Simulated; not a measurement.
Calculated field gradients at the nuclei for Mg6ZnCdO8

The cell is a computed structure from the Materials Project (it need not be an observed phase), atoms as given.

Space group P4/mmm (No. 123); a = 4.3796, c = 8.6840 Å.

```csv
site,Wyckoff,site symmetry,x,y,z
Mg1,1c,4/mmm,0.5000,0.5000,0.0000
Mg2,1d,4/mmm,0.5000,0.5000,0.5000
Mg3,4i,2mm.,0.0000,0.5000,0.2433
Zn,1a,4/mmm,0.0000,0.0000,0.0000
Cd,1b,4/mmm,0.0000,0.0000,0.5000
O9,2g,4mm,0.0000,0.0000,0.2352
O11,2h,4mm,0.5000,0.5000,0.2493
O13,2f,mmm.,0.0000,0.5000,0.0000
O14,2e,mmm.,0.0000,0.5000,0.5000
```

One atom of each set is listed.

Computed with an electronic-structure code: DFT, r2SCAN, plane waves and PAW, scalar-relativistic, 500 eV cutoff, Γ-centred 5×5×3 k-points, Fermi–Dirac smearing 0.02 eV.

V_zz is the principal component of the electric field gradient with the largest magnitude, η = (V_xx − V_yy)/V_zz and C_Q = eQV_zz/h.

²⁵Mg: I = 5/2, Q = 199.4 mb; Zn-67: I = 5/2, Q = 122.0 mb; ¹⁷O: I = 5/2, Q = -25.58 mb. Q values from Pyykkö, Mol. Phys. 116, 1328 (2018).

Problem. What field gradients does the calculation give at each kind of site?

Solution. 

```csv
site,atoms,first shell,V_zz (10²¹ V/m²),η,C_Q (MHz)
Mg1,1,6 O at 2.17–2.19 Å,-0.22,0.00,-1.04
Mg2,1,6 O at 2.18–2.19 Å,-0.26,0.00,-1.27
Mg3,4,6 O at 2.11–2.23 Å,-0.23,0.42,-1.11
Zn,1,6 O at 2.04–2.19 Å,-4.68,0.00,-13.8
Cd,1,6 O at 2.19–2.30 Å,7.45,0.00,–
O9,2,"1 Zn at 2.04 Å, 4 Mg at 2.19 Å, 1 Cd at 2.30 Å",2.37,0.00,-1.47
O11,2,6 Mg at 2.17–2.19 Å,-0.11,0.00,0.068
O13,2,"4 Mg at 2.11–2.19 Å, 2 Zn at 2.19 Å",2.22,0.40,-1.37
O14,2,"4 Mg at 2.19–2.23 Å, 2 Cd at 2.19 Å",1.97,0.24,-1.22
```

An axis of threefold or higher order runs through Mg1, Mg2, Zn, Cd, O9 and O11, so V_zz lies along it and η is zero.

Cd has no stable isotope with a ground-state quadrupole moment in the table, so no C_Q is given.

At this cell the r2SCAN pressure is -6 GPa, so with r2SCAN the cell would shrink if it were relaxed. The entry's cell may itself be off. Without spin–orbit coupling (the program notes it for Cd) the gradients can shift by some per cent, and by up to a factor of two, as the program warns. With these PAW files V_zz is typically within 2 to 3 % of all-electron values, but misses above 10 % occur on Zn.

The run took 40 s of wall time (40 s of CPU time) and 0.79 GiB at its peak, on 1 thread of Arm Neoverse V1 (aarch64; 8 cores open to the job, memory cap 2.5 GiB, no GPU), a shared host with a load of 0.8 a core.
